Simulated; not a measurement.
Input:

Hf$_{6}$O:
Space group P-31m (No. 162); a = 5.571 Å, b = 5.571 Å, c = 5.131 Å, α = 90.00°, β = 90.00°, γ = 120.00°

```json
[
 {"atom": "Hf", "site": "6k", "symmetry": "..m", "x": "0.3333", "y": "0.3333", "z": "0.7429"},
 {"atom": "O", "site": "1a", "symmetry": "-3.m", "x": "0.0000", "y": "0.0000", "z": "0.0000"}
]
```

This is the PBE-relaxed structure.

Question: All from PBE in a plane-wave PAW code, unless another level is named. Predict the electronic character.

Answer: metallic (no gap).

Question: Next, the density of states at the Fermi level?

Answer: 0.47 states/eV per atom (mean over ±0.08 eV).

Question: Next, the formation energy from the elements (no fitted shifts)?

Answer: -0.77 eV/atom.

The start of the workflow was typed in or built on a structure type; neither database checked (COD, Materials Project) lists it. Its standing as an ambient phase is unchecked. The cell was relaxed with PBE under the symmetry of its start; whether a distortion lowers the energy is not shown. No spin polarisation was allowed. The references are the lowest solids computed at this level, not always the standard phases (solids in place of the gases). Spin–orbit coupling is left out wherever it is not named.

Potentials: the earlier of the program's two PAW sets.
